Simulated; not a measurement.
LiTaO3 in space group R3c (No. 161; Li on 6a, Ta on 6a, O on 18b) under volume change, the unnamed program at the PBEsol level (PAW), shape and atoms relaxed at each volume.

| V (Å³/atom) | E − E(relaxed) (meV/atom) | P (GPa) | gap on the k-mesh (eV) |
|---|---|---|---|
| 9.550 | 39.9 | 14.63 | 4.15 |
| 9.864 | … | … | … |
| 10.179 | 4.0 | 4.16 | 3.91 |
| 10.494 | 0.0 | -0.01 | 3.79 |
| 10.809 | 3.5 | -3.48 | 3.70 |
| 11.124 | 13.1 | -6.23 | 3.64 |
| 11.439 | … | … | … |

Q: Fill in the missing entries.

A: 
- 11.439, E − E(relaxed) (meV/atom): 27.3
- 11.439, P (GPa): -8.13
- 11.439, gap on the k-mesh (eV): 3.59
- 9.864, E − E(relaxed) (meV/atom): 16.8
- 9.864, P (GPa): 9.04
- 9.864, gap on the k-mesh (eV): 4.03

Q: What does a third-order Birch–Murnaghan fit give for V₀, B₀ and B′?

A: V₀ = 10.50 Å³/atom, B₀ = 122 GPa, B′ = 5.3.

Q: How does the gap respond to volume, on average from the smallest to the largest volume?

A: ΔE_g/Δ ln V ≈ -3.1 eV (for the gap sampled on this mesh). The slope is steeper under compression than under expansion.

Symmetry was held in the PBEsol relaxation. The run is not spin-polarised. Scalar-relativistic: spin–orbit coupling is off unless named, which matters more the heavier the elements.

Potentials: the earlier of the program's two PAW sets. The files were generated under PBE; for other functionals the program regenerates the frozen cores, and for LDA and PBEsol the local potential too.
